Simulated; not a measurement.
# Ac3Cu (antiAuCu3 structure)

The computed numbers are results of PBEsol, scalar-relativistic (no spin polarisation) in a plane-wave PAW code at 600 eV, Γ-centred 6×6×6 mesh, 0.05 eV Gaussian smearing. The datasets are the program's generated set soft_2.

```cif
data_structure
_symmetry_space_group_name_H-M 'Pm-3m'
_symmetry_Int_Tables_number 221
_cell_length_a 5.1283
_cell_length_b 5.1283
_cell_length_c 5.1283
_cell_angle_alpha 90.000
_cell_angle_beta 90.000
_cell_angle_gamma 90.000
_cell_volume 134.87
loop_
_atom_site_label
_atom_site_type_symbol
_atom_site_symmetry_multiplicity
_atom_site_Wyckoff_symbol
_atom_site_fract_x
_atom_site_fract_y
_atom_site_fract_z
_atom_site_occupancy
Ac1 Ac 3 c 0.00000 0.50000 0.50000 1
Cu1 Cu 1 a 0.00000 0.00000 0.00000 1
```

The start was a prototype's sites filled with these elements, not a measured cell.

The cell above was scaled in volume, its shape and atoms being fixed by the lattice's symmetry. Energies are counted from the cell above.

Cell and atoms are those of this level's equilibrium.

```tsv
V (Å³/atom)	ΔE (meV/atom)	P (GPa)
32.37	6.4	1.57
33.04	1.6	0.74
33.72	0.0	-0.01
34.39	1.4	-0.70
35.07	5.7	-1.32
```

(1) What do the points give for the equilibrium volume, the bulk modulus and its pressure derivative (third-order Birch–Murnaghan)?

Answer:

(1) V0 = 33.72 Å³/atom, B0 = 36 GPa, B0′ isn't fixed: the energies give 3.5, and a fit of the pressures differs by over 0.35.

B0·V0 = 35.8 GPa × 33.72 Å³ = 7.52 eV/atom sets the scale: near the minimum ΔE ≈ ½ B0 V0 x², with x = V/V0 − 1, and a pressure of 0.4 GPa squeezes the volume by about 1 %. At the ends of the curve: x = −4.0 % predicts 6.0 meV/atom and the run gives 6.4; x = +4.0 % predicts 6.0 meV/atom and the run gives 5.7. The lopsidedness is anharmonic: atoms resist being pushed together more than being pulled apart.

These numbers lack spin–orbit coupling. The run is a metal.

Cost: 5 of the runs behind this (PBEsol single point; inputs of 4 atoms) took 10 to 32 s of wall time each (median 11 s), on 4 threads (processor not recorded). The program was a development build.
